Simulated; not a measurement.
Al(CH3)3 on a (110) slab of Si (Fd-3m (No. 227)), 4 planes, outer planes Si (top) and Si (bottom), its top face closed with H, its bottom face closed with Cl, 1 a cell of 83.1 Å², relaxed and still whole (its atoms last):

```xyz
61
Lattice="7.6672 0.0000 0.0000 0.0000 10.8430 0.0000 0.0000 0.0000 29.1687" Properties=species:S:1:pos:R:3 pbc="T T T"
Si    1.9168    5.4215    9.6938
Si    1.9168    0.0000    9.6938
Si    5.7504    5.4215    9.6938
Si    5.7504    0.0000    9.6938
Si    3.8336    6.7769    9.6938
Si    3.8336    1.3554    9.6938
Si    0.0000    6.7769    9.6938
Si    0.0000    1.3554    9.6938
Si    3.8336    8.1323   11.6106
Si    3.8336    2.7108   11.6106
Si    0.0000    8.1323   11.6106
Si    0.0000    2.7108   11.6106
Si    5.7504    9.4877   11.6106
Si    5.7504    4.0661   11.6106
Si    1.9168    9.4877   11.6106
Si    1.9168    4.0661   11.6106
Si    5.7520    0.0125   13.4995
Si    5.7477    5.4299   13.5072
Si    1.9180    0.0081   13.5167
Si    1.9205    5.4283   13.5100
Si    0.0006    1.3499   13.5076
Si    0.0020    6.7614   13.4945
Si    3.8345    1.3503   13.5127
Si    3.8344    6.7745   13.5112
Si   -0.0072    2.7221   15.4074
Si   -0.0118    8.1168   15.4025
Si    3.8292    2.7237   15.4155
Si    3.8603    8.1389   15.4270
Si    1.9105    4.0616   15.4172
Si    1.9174    9.4386   15.4035
Si    5.7463    4.0642   15.4136
Si    5.7682    9.4936   15.4028
Cl    1.9173    4.6449    7.7940
Cl    1.9150   10.0586    7.7982
Cl    5.7499    4.6415    7.7956
Cl    5.7524   10.0678    7.7931
Cl    3.8374    7.5512    7.7930
Cl    3.8313    2.1279    7.7921
Cl   -0.0036    7.5463    7.7902
Cl    0.0023    2.1279    7.7919
H    -0.0159    1.8294   16.6112
H    -0.0361    7.2096   16.5946
H     3.8282    1.8356   16.6271
H     3.8680    7.2480   16.6354
H     1.9098    4.9494   16.6303
H     1.8980   10.3551   16.6271
H     5.7504    4.9510   16.6268
H     5.8069   10.3858   16.6060
Al    2.0592   10.0294   18.7454
C     1.4261    8.1697   18.9341
H     1.6705    7.8453   19.9601
H     0.3409    8.0579   18.8108
H     1.9210    7.4534   18.2630
C     3.9979   10.3607   18.9003
H     4.3436   11.2475   18.3506
H     4.2262   10.5472   19.9642
H     4.6170    9.5066   18.5914
C     0.7978   11.5129   19.0546
H     1.1631   12.4834   18.6923
H    -0.1965   11.3352   18.6208
H     0.6495   11.6160   20.1430
```

Method: DFT PBE+D3(BJ), scalar-relativistic, plane waves, PAW. Plane waves to 420 eV, a k mesh through Γ of 2×2×1 on the computed 61-atom cell and Gaussian smearing (0.05 eV); no spin polarisation. The cell repeats along c with a dipole correction in the vacuum.

It binds with 0.52 eV a molecule against the clean slab and the free molecule (no zero-point or thermal terms); its shortest contact is Al–H 2.15 Å. Take first-order desorption with no barrier to adsorption, no reaction on the face and an assumed prefactor of 10^13 s⁻¹.

Problem. How long does a molecule stay at 300 K?

Solution. τ = ν⁻¹·exp(E/k_BT) with k_BT = 0.0259 eV: E/k_BT = 20.1, so τ ≈ 5×10^-5 s. At about one hit a site a second (10⁻⁶ mbar) the coverage is near τ × 1 s⁻¹, so a layer needs roughly 2×10^-2 mbar.

Problem. Where does its peak lie in a desorption experiment heated at 2 K/s?

Solution. The peak obeys E/(k_B·T_p²) = (ν/β)·exp(−E/k_BT_p). Solving gives T_p ≈ 194 K (E/k_BT_p = 31.1). An error of 0.1 eV in E moves it by about 37 K, and larger molecules have larger prefactors, which lowers it.

Problem. Is this physisorption or chemisorption?

Solution. The contact of 2.15 Å is 1.41 times the sum of covalent radii, and deformation and lateral interaction add up to +0.04 eV; about 0.02 e cross the plane between them. This is physisorption.

Cost: 6 runs of about 3.3 core-hours in all, on Arm Neoverse V2 (shared hosts).